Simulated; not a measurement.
Rigid (100) slab of Rb, space group Fm-3m (No. 225):

```yaml
crystal:
  lattice:
    - [4.97215, 0.00000, 0.00000]
    - [0.00000, 4.97215, 0.00000]
    - [0.00000, 0.00000, 24.03168]
  atoms:
    - { symbol: Rb, position: [0.50000, 0.50000, 0.35370] }
    - { symbol: Rb, position: [0.00000, 0.00000, 0.50000] }
    - { symbol: Rb, position: [0.50000, 0.50000, 0.64630] }
```

These are results of an electronic-structure code, DFT PBEsol, scalar-relativistic, plane waves, PAW, not measurements. Plane waves to 420 eV, a k mesh through Γ of 6×6×1 on the computed 4-atom cell and Gaussian smearing (0.10 eV); no spin polarisation. The cell repeats along c with a dipole correction in the vacuum.

An adatom of K is held over the places (i/6, j/6) of the 1×1 surface cell, counted from the highest atom (Rb), and only its height relaxes; one adatom per 24.7 Å².

Heights over the highest slab atom in Å:

```
i j=0   j=1   j=2   j=3   j=4   j=5
0  4.42  4.31  4.02  3.84  4.02  4.31
1  4.31  4.20  3.90  3.70  3.90  4.20
2  4.02  3.90  3.54  3.38  3.54  3.90
3  3.84  3.70  3.38  3.16  3.38  3.70
4  4.02  3.90  3.54  3.38  3.54  3.90
5  4.31  4.20  3.90  3.70  3.90  4.20
```

Task: Among these places, where is the adatom most and least stable, and how far apart in energy?

Result: Lowest at (i, j) = (3, 3); highest at (0, 0), 0.17 eV above. All energies in eV:

```csv
i,j=0,j=1,j=2,j=3,j=4,j=5
0,0.17,0.16,0.12,0.10,0.12,0.16
1,0.16,0.14,0.11,0.08,0.11,0.14
2,0.12,0.11,0.07,0.03,0.07,0.11
3,0.10,0.08,0.03,0.00,0.03,0.08
4,0.12,0.11,0.07,0.03,0.07,0.11
5,0.16,0.14,0.11,0.08,0.11,0.14
```

The reference crystal is the fcc form of Rb, which isn't its usual structure.

Wall time of the runs, where recorded: PBEsol cell relaxation, 4.9 s; PBEsol relaxation (11 runs, 3 to 4 atoms), 18 to 96 s each. They ran on one thread (processor not recorded). Launch command: `dft run input.yaml --threads 1 --pin off --max-ram 3072MiB --backend cpu --events-out ev --progress --plain --runs-dir out`. The times give a sense of scale, and aren't a controlled comparison. The program was a development build.
